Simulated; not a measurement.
B:
```
B
1.0
    4.41154     0.00000     0.00000
    0.00000     4.68505     0.00000
    0.00000     0.00000    26.00000
B
6
Cartesian
  3.11819   0.00000  13.00000
  1.29335   0.00000  13.00000
  3.42648   1.55598  13.00000
  0.98506   1.55598  13.00000
  3.42648   3.12907  13.00000
  0.98506   3.12907  13.00000
```
The layer is periodic in x and y and isolated along z.

Relaxed with r²SCAN+D4.

All from DFT-r²SCAN+D4 with PAW potentials, unless another level is named. Give the electronic character.

metallic.

Predict the work function.

5.40 eV.

Space group Pmmm. The layer was typed in or built on a layer type; whether it exists free-standing was not checked. It is flat by the symmetry kept. The cell was relaxed with r²SCAN+D4 under the symmetry of its start; its stability against distortions is not shown here.

Potentials: the later of the program's two PAW sets.
